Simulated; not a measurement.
Here is the system:

BaCuSF:
```
BaCuSF
1.0
    4.03497     0.00000     0.00000
    0.00000     4.03497     0.00000
    0.00000     0.00000     8.96159
Ba Cu S F
2 2 2 2
Cartesian
  0.00000   2.01748   7.34608
  2.01748   0.00000   1.61551
  2.01748   2.01748   4.48080
  0.00000   0.00000   4.48080
  0.00000   2.01748   3.19152
  2.01748   0.00000   5.77008
  2.01748   2.01748   0.00000
  0.00000   0.00000   0.00000
```

This is the PBEsol-relaxed structure. x, y and z are the axes in which the lattice vectors are written.

**Question.** All from PBEsol in a plane-wave PAW code, unless another level is named. Give the HSE06 gap on the PBEsol cell.

**Answer.** 2.71 eV.

**Question.** Predict the electron effective mass with spin–orbit coupling.

**Answer.** 0.36, 0.36, 2.1 mₑ (principal values).

**Question.** Next, the band gap?

**Answer.** 1.48 eV (direct).

**Question.** Give the hole effective mass with spin–orbit coupling.

**Answer.** 0.64 along x (mₑ).

**Question.** What about the hole effective mass, band 1 of 2 at the edge?

**Answer.** 2.2 along x (mₑ).

**Question.** Next, the valence-band maximum?

**Answer.** at Γ.

Space group P4/nmm. The workflow started from a Materials Project entry (that database holds measured and hypothetical structures alike); the Crystallography Open Database copy checked does not list it. Its standing as an ambient phase is unchecked. The PBEsol relaxation kept the symmetry of its start; whether a distortion lowers the energy is not shown. The run is not spin-polarised. No Hubbard U is applied. Scalar-relativistic: spin–orbit coupling is off unless named, which matters more the heavier the elements.

Potentials: the earlier of the program's two PAW sets. The files were generated under PBE; for other functionals the program regenerates the frozen cores, and for LDA and PBEsol the local potential too.
